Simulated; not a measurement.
ZnO (wurtzite, space group No. 186), PBEsol (plane waves, PAW). The conduction-band minimum lies at Γ, with 1 equivalent valley. Second derivatives d²E/dk² of the lowest band at one valley (eV·Å²), along Cartesian directions:

```
direction  d²E/dk²
---------  -------
[100]        57.99
[010]        57.99
[001]        56.61
[110]        57.99
[101]        57.30
[011]        57.30
```

Problem. Find the principal effective masses, the density-of-states mass and the conductivity mass.

Solution. Off-diagonal terms follow from H_xy = H[110] − (H_xx + H_yy)/2, and m*/mₑ = 7.620 eV·Å² over each eigenvalue: 0.13, 0.13, 0.13. One valley's DOS mass (m₁m₂m₃)^(1/3) = 0.13, conductivity mass 3/(Σ 1/mᵢ) = 0.13 mₑ.

Problem. What effective density of states Nc follows at 300 K for parabolic valleys?

Solution. Nc = 2.509e19 × 1 × (0.13)^(3/2) ≈ 1.2e18 cm⁻³.

Space group P6_3mc (wurtzite). The cell was relaxed with PBEsol under the symmetry of its start.

Potentials: the earlier of the program's two PAW sets. The files were generated under PBE; for other functionals the program regenerates the frozen cores, and for LDA and PBEsol the local potential too.

Edges and masses are those of Kohn–Sham bands, whose gap is no quasiparticle gap.
